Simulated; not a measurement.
KCrF₆:
```
CELL_PARAMETERS angstrom
      3.64897     2.10674     2.38323
     -3.64897     2.10674     2.38323
      0.00000    -4.21347     2.38323
ATOMIC_POSITIONS crystal
  K  0.00000 0.00000 0.00000
  Cr 0.50000 0.50000 0.50000
  F  0.58029 0.28603 0.20457
  F  0.41971 0.71397 0.79543
  F  0.20457 0.58029 0.28603
  F  0.79543 0.41971 0.71397
  F  0.28603 0.20457 0.58029
  F  0.71397 0.79543 0.41971
```
The run started spin-polarised and ended ferromagnetic, with 1.0 μB per cell.

Relaxed with r²SCAN. Special points in fractions of this cell's reciprocal vectors: Γ (0.000, 0.000, 0.000); L (0.500, 0.000, 0.000); T (0.500, -0.500, 0.500); P0 (0.380, -0.620, 0.380); P2 (0.380, 0.380, 0.380); F (0.500, -0.500, 0.000).

Problem. List the band energies nearest the valence-band maximum at these points for r²SCAN in a plane-wave PAW code.

Solution. In eV from the valence-band maximum; about four levels below and three above (degenerate sets whole), none deeper than 8.9 eV; … stands for higher levels left out; points with the same levels are listed once.

```tsv
k	below	above
Γ ↑	-1.98 -1.98 -1.63 0.00	0.53 0.53 …
L ↑	-2.02 -1.87 -1.76 -0.04	0.55 0.70 3.96
T ↑	-2.07 -1.86 -1.86 -0.21	0.75 0.75 …
P0 ↑	-1.90 -1.85 -1.85 -0.19	0.73 0.73 …
F ↑	-2.10 -1.89 -1.80 -0.17	0.58 0.79 3.79
Γ ↓	-2.07 -2.07 -2.04 -2.04 -1.70	1.35 1.35 2.76
L ↓	-2.07 -2.04 -1.85 -1.77	1.35 1.47 2.73
T ↓	-2.22 -2.13 -1.80 -1.80	1.49 1.49 2.62
P0 ↓	-2.43 -2.43 -2.42 -1.96 -1.79 -1.79	1.48 1.48 2.64
F ↓	-2.22 -2.08 -1.91 -1.74	1.36 1.53 2.66
```

Space group R-3. The workflow started from a Materials Project entry (that database holds measured and hypothetical structures alike); the Crystallography Open Database copy checked does not list it. Whether it is the stable phase at ambient conditions was not checked. Symmetry was held in the r²SCAN relaxation; whether a distortion lowers the energy is not shown. The final state is ferromagnetic, chosen from 3 collinear starts compared on coarse meshes (ties went to the first, and starts can fall back to one state), not a proven ground state. Other orbital occupations within this spin state were not tried. No Hubbard U is applied.

Potentials: the later of the program's two PAW sets.
